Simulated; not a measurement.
A relaxed structure of Ru. Space group P6₃/mmc (No. 194), hcp (Mg type). All values below come from r2SCAN (plane waves to 500 eV, PAW, scalar-relativistic).

Space group P6₃/mmc (No. 194); a = 2.706 Å, b = 2.706 Å, c = 4.262 Å, α = 90.00°, β = 90.00°, γ = 120.00°

```
atom  site  symmetry       x       y       z
----  ----  --------  ------  ------  ------
Ru      2d      -6m2  0.6667  0.3333  0.2500
```

| Property | Value |
|---|---|
| Volume per atom | 13.51 Å³ |
| Band gap | zero (metallic) |
| Density of states at the Fermi level | about 0.77 states/eV/atom (0.05 eV Fermi–Dirac broadening, 20×20×11 k-mesh) |
| Shortest distances | Ru–Ru 2.64 Å |
| k-mesh | 20×20×11 |

No spin polarisation in the result.

It was reached from a disturbed copy of a P6₃/mmc (No. 194) cell (AFLOW prototype A_hP4_194_f (as in C)), against which it lies -1.18 eV/atom.
